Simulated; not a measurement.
The relaxed structure here is a generated cell of Ru: the first start was made by placing the elements on the sites of a structure type, and the end was not matched to a known phase here, so it may be hypothetical. Known forms of Ru include space group No. 194.

One stationary structure of Ru. Space group P6/mmm (No. 191). Level of theory: PBEsol (plane waves to 420 eV, PAW, scalar-relativistic).

```xyz
3
Lattice="4.2199 0.0000 0.0000 -2.1100 3.6545 0.0000 0.0000 0.0000 2.6541" Properties=species:S:1:pos:R:3 pbc="T T T"
Ru     0.0000     0.0000     0.0000
Ru     0.0000     2.4364     1.3270
Ru     2.1100     1.2182     1.3270
```

- Volume per atom = 13.64 Å³
- Band gap = no gap (metallic)
- Density of states at the Fermi level = about 1.0 states/eV/atom (0.05 eV Fermi–Dirac broadening, 13×13×17 k-mesh)
- Shortest distances = Ru–Ru 2.44 Å
- k-mesh = 13×13×17

No spin polarisation in the result.

The run could not lose the symmetry of its start, so the end can be a saddle point.

All atoms sit on sites fixed by symmetry, so only the cell could relax.
